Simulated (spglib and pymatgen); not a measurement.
```
TiGe2
1.0
    0.00000     4.30898     4.37960
    2.51225     0.00000     4.37960
    2.51225     4.30898     0.00000
Ti Ge
2 4
Direct
  0.75000   0.75000   0.75000
  0.50000   0.50000   0.50000
  0.08263   0.41737   0.08263
  0.41737   0.08263   0.41737
  0.16737   0.83263   0.16737
  0.83263   0.16737   0.83263
```

Give the reciprocal lattice vectors (with 2π) and the volume of the Brillouin zone.

rows in 1/Å:
```
-1.2505   0.7291   0.7173
 1.2505  -0.7291   0.7173
 1.2505   0.7291  -0.7173
```

Zone volume 2.616 Å⁻³.

How many irreducible k-points remain of a Γ-centred 12×12×12 mesh, with time reversal?

280 of 1728.

The structure is the DFT-relaxed one (GGA, GGA+U or r2SCAN) of Materials Project entry mp-567889. Worked out with spglib and pymatgen to 0.01 Å.
